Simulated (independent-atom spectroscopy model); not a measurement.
X-ray fluorescence of CoH

Material: CoH, density 7.95 g/cm³ (from a DFT-relaxed cell). Simulated primary fluorescence of a thick homogeneous sample (Sherman equation, xraylib cascade cross sections); no secondary enhancement or detector response. Only a fixed set of main lines is modelled (Kα, Kβ; from Sc Lℓ, Lη, Lα, Lβ1-4,6,15, Lγ1-3; from Gd Mα and Mβ, which are rough), and Siegbahn partners within 80 eV are merged at their weighted mean. Lines under 1 keV or 0.3 % are left out.

Conditions: 59.54 keV photons, incidence 60°, take-off 40° from the surface.

```
energy (keV)  assignment  relative intensity  depth (μm)
       6.925    Co Kα1,2               100.0          13
       7.649    Co Kβ1,3                17.7          17
```

The depth is the 1/e sampling depth of each line in this geometry.

No peak is listed for H: its lines are not excited, lie outside the range or fall under the cut.
